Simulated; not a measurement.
**Two inputs for LiNbN2**

Cell: a computed structure from the Materials Project (it need not be an observed phase).

Space group Pnma (No. 62); a = 6.1335, b = 4.2440, c = 7.3625 Å.

```csv
site,Wyckoff,site symmetry,x,y,z
Li,4c,.m.,0.5770,0.7500,0.6076
Nb,4c,.m.,0.5821,0.7500,0.1345
N9,4c,.m.,0.5898,0.2500,0.6449
N13,4c,.m.,0.5798,0.2500,0.1034
```

One atom of each set is listed.

Reference run. Computed with an electronic-structure code: DFT, PBE, plane waves and PAW (field gradients read without the response of the frozen cores, which leaves them typically 4 to 6 % off), scalar-relativistic, 420 eV cutoff, Γ-centred 5×7×4 k-points, Fermi–Dirac smearing 0.02 eV.

Task: The input is changed as follows: `hamiltonian.xc`: pbe → r2scan. What happens to V_zz (10²¹ V/m²) and η?

Result: 

```csv
site,V_zz reference,η reference,V_zz changed,η changed
Li,0.094,0.50,0.096,0.47
Nb,-2.22,0.79,2.04,0.95
N9,-0.98,0.72,-0.83,0.48
N13,-0.26,0.00,-0.21,0.46
```

The largest change of V_zz along a kept axis is on N9, from -0.98 to -0.83. The whole tensor moves most on Nb, by 0.32 along its most changed direction. In per cent, |V_zz| changes by -15 on N (all sites that start above 0.5, bar those whose gradient vanishes or changes sign or whose main axis turns by over 40°). Where |V_zz| stays above 0.1 and the axes keep their order, η moves most on N13, from 0.00 to 0.46. On Nb the largest principal value lies along another axis in the second run, so the two V_zz can't be compared directly. The cutoff that the program takes moves with it, from 420 to 500 eV. At these positions the changed run has forces up to 0.4 eV/Å, so its atoms aren't at their own equilibrium. SCF iterations: 8 and 8.

On the reference run: The largest force is 0.3 eV/Å, so the atoms aren't at the calculated equilibrium and relaxing them would move these values. Without spin–orbit coupling (the program notes it for Nb) the gradients can shift by some per cent, and by up to a factor of two, as the program warns.

Cost: of two timed runs behind this (inputs of 16 atoms), the shorter took 25 s of wall time and the longer 46 s, on one thread of Intel Xeon Platinum 8375C (Ice Lake). Launch command: `dft run input.yaml --threads 1 --pin off --max-ram 3072MiB --backend cpu --events-out ev --progress --plain --runs-dir out`. The hosts were shared, and the program was a development build.
